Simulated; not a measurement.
SiMo3 (A15 (Cr3Si type), space group No. 223) is relaxed with DFT-LDA with PAW potentials. What lattice parameters of the conventional cell result?

a = 4.833 Å.

Is it a metal or does it have a gap at this level?

No gap at this level.

Space group Pm-3n (A15 (Cr3Si type)). The cell was relaxed with LDA under the symmetry of its start. No spin polarisation was allowed. Scalar-relativistic: spin–orbit coupling is off unless named, which matters more the heavier the elements.

Potentials: the later of the program's two PAW sets.
